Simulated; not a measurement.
**KIr, single run**

Input:

```yaml
crystal:
  lattice:
    - [3.627198, 0.0, 0.0]
    - [0.0, 3.627198, 0.0]
    - [0.0, 0.0, 3.627198]
  atoms:
    - { symbol: K, position: [0.0, 0.0, 0.0], spin: 2.0 }
    - { symbol: Ir, position: [0.5, 0.5, 0.5] }
  symmetry: { tolerance: 0.0003 }
kpoints:
  mp_grid: { grid: [5, 5, 5], shift: [0, 0, 0] }
scf:
  occupations: { method: fermi_dirac, width: 0.1171 }
  max_iter: 50
hamiltonian:
  pseudopotentials: { kind: paw }
  xc: r2scan
basis:
  ecutwfc: 500
output:
  forces: true
  stress: true
  eigenvalues: true
```

The command:

```bash
dft run input.yaml --threads 1 --pin off --max-ram 2560MiB --backend cpu --events-out ev --progress --plain --runs-dir out
```

Origin of the cell: a known structure type with other elements, at an estimated volume, so it need not be a known compound.

Output:

```
Error: inconsistent input (magnetization.spin_polarized): false but per-atom `spin:`, `per_species`, `initial_magnetization`, `magnetic_field`, or `spin_locking` is set
```

Q: What is wrong with this input?

A: It holds a moment without spin polarisation: `magnetization` left out; `crystal.atoms[0].spin` typed as 2.0. The input was rejected before any iteration.

The run behind this (2 atoms in its input) lasted 0.01 s of wall time on one thread of Arm Neoverse V2. The host was shared, and the program was a development build.
